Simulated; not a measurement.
BeO:
```
BeO
1.0
    2.66480     0.00000     0.00000
   -1.33240     2.30779     0.00000
    0.00000     0.00000     4.32949
Be O
2 2
Direct
  0.33333   0.66667   0.99998
  0.66667   0.33333   0.49998
  0.33333   0.66667   0.37752
  0.66667   0.33333   0.87752
```

Tensor components refer to the Cartesian frame of this cell.

### Question
Give the high-frequency dielectric tensor and the Born effective charge tensors of the independent atoms from DFPT, plane-wave PAW LDA.

### Answer

ε∞:
```
3.08  0.00  0.00
0.00  3.08  0.00
0.00  0.00  3.14
```
Z* of atom 1 (Be), rows: field, columns: displacement, in e:
```
1.77  0.00  0.00
0.00  1.77  0.00
0.00  0.00  1.83
```
Z* of atom 3 (O), rows: field, columns: displacement, in e:
```
-1.77   0.00   0.00
 0.00  -1.77   0.00
 0.00   0.00  -1.83
```

Space group P6_3mc (wurtzite). Symmetry was held in the LDA relaxation.

Potentials: the earlier of the program's two PAW sets. The files were generated under PBE; for other functionals the program regenerates the frozen cores, and for LDA and PBEsol the local potential too.
